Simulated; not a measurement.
NaBi (L1₀ or tetragonal B2, P4/mmm) at seven volumes, DFT-PBEsol with PAW potentials, shape and atoms relaxed at each. One row is withheld.

```csv
V (Å³/atom),P (GPa)
25.239,3.72
26.071,2.27
26.903,1.05
27.735,0.00
28.568,?
29.400,-1.63
30.232,-2.28
```

Task: Fit the shown pressures and predict the withheld one.

Result: P = (3/2)B₀(x^(7/2) − x^(5/2))[1 + (3/4)(B′ − 4)(x − 1)] with x = (V₀/V)^(2/3). Least squares on the six rows gives V₀ = 27.739 Å³/atom, B₀ = 32.0 GPa, B′ = 4.41. At V = 28.568, x = 0.9806 and P = -0.88 GPa. The run itself gave -0.88 GPa.

The workflow started from a Materials Project entry (that database holds measured and hypothetical structures alike); the Crystallography Open Database copy checked does not list it. NaBi is known as an ordered compound of this L1₀ (CuAu) type. The cell was relaxed with PBEsol under the symmetry of its start; of distortions, only those at the zone centre were tested. Scalar-relativistic: spin–orbit coupling is off unless named, which matters more the heavier the elements.

Potentials: the later of the program's two PAW sets.
